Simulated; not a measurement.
InPd (CsCl type, space group No. 221) is relaxed with plane-wave PAW PBEsol. What lattice parameters of the conventional cell result?

a = 3.247 Å.

Space group Pm-3m (CsCl type). The PBEsol relaxation kept the symmetry of its start. No spin polarisation was allowed.

Potentials: the earlier of the program's two PAW sets. The files were generated under PBE; for other functionals the program regenerates the frozen cores, and for LDA and PBEsol the local potential too.
